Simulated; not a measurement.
CaS (rock salt)

```cif
data_CaS
_chemical_formula_sum 'Ca1 S1'
_space_group_name_H-M_alt 'P 1'
_space_group_IT_number 1
_cell_length_a 4.02754
_cell_length_b 4.02754
_cell_length_c 4.02754
_cell_angle_alpha 60.000
_cell_angle_beta 60.000
_cell_angle_gamma 60.000
loop_
_space_group_symop_operation_xyz
  'x, y, z'
loop_
_atom_site_label
_atom_site_type_symbol
_atom_site_fract_x
_atom_site_fract_y
_atom_site_fract_z
_atom_site_occupancy
Ca1 Ca 0.00000 0.00000 0.00000 1
S1 S 0.50000 0.50000 0.50000 1
```

Equation-of-state scan: isotropic scaling of the cell above, V₀ being its volume. Symmetry pins the atoms to their sites.

Level of theory: r2SCAN (plane waves to 500 eV, PAW, scalar-relativistic). k mesh 11×11×11 (Γ-centred), Fermi-Dirac smearing 0.05 eV. The energy includes the smearing's −TS. CaS was relaxed with its symmetry unable to fall. The zero of ΔE is the relaxed starting cell.

```
V (Å³/atom)  ΔE (meV/atom)
-----------  -------------
21.712                17.7
21.989                11.1
22.267                 6.1
22.544                 2.6
22.821                 0.6
23.098                 0.0
23.375                 0.6
23.652                 2.5
23.930                 5.4
24.207                 9.4
24.484                14.4
```

Q: What bulk modulus B₀ follows from a third-order Birch-Murnaghan fit?

A: 61.4 GPa.

Q: What is the fitted pressure derivative B₀′?

A: 4.1.

(A scan under strain: stresses follow from slopes of the energy per volume, elastic moduli from its curvatures.)
